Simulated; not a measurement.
Input:

Zr:
```cif
data_Zr3
_chemical_formula_sum 'Zr3'
_space_group_name_H-M_alt 'P 1'
_space_group_IT_number 1
_cell_length_a 4.97143
_cell_length_b 4.97143
_cell_length_c 3.11211
_cell_angle_alpha 90.000
_cell_angle_beta 90.000
_cell_angle_gamma 120.000
loop_
_space_group_symop_operation_xyz
  'x, y, z'
loop_
_atom_site_label
_atom_site_type_symbol
_atom_site_fract_x
_atom_site_fract_y
_atom_site_fract_z
_atom_site_occupancy
Zr1 Zr 0.00000 0.00000 0.00000 1
Zr2 Zr 0.33333 0.66667 0.50000 1
Zr3 Zr 0.66667 0.33333 0.50000 1
```

This is the PBEsol-relaxed structure.

### Question
All from DFT-PBEsol with PAW potentials, unless another level is named. Estimate the density of states at the Fermi level.

### Answer
0.89 states/eV per atom (mean over ±0.08 eV).

### Question
Next, the gap with spin–orbit coupling?

### Answer
none (metallic).

Space group P6/mmm. This is a known high-pressure phase of the composition, computed here at zero pressure and temperature. The cell was relaxed with PBEsol under the symmetry of its start; of distortions, only those at the zone centre were tested. The run is not spin-polarised. Spin–orbit coupling is left out wherever it is not named.

Potentials: the earlier of the program's two PAW sets. The files were generated under PBE; for other functionals the program regenerates the frozen cores, and for LDA and PBEsol the local potential too.
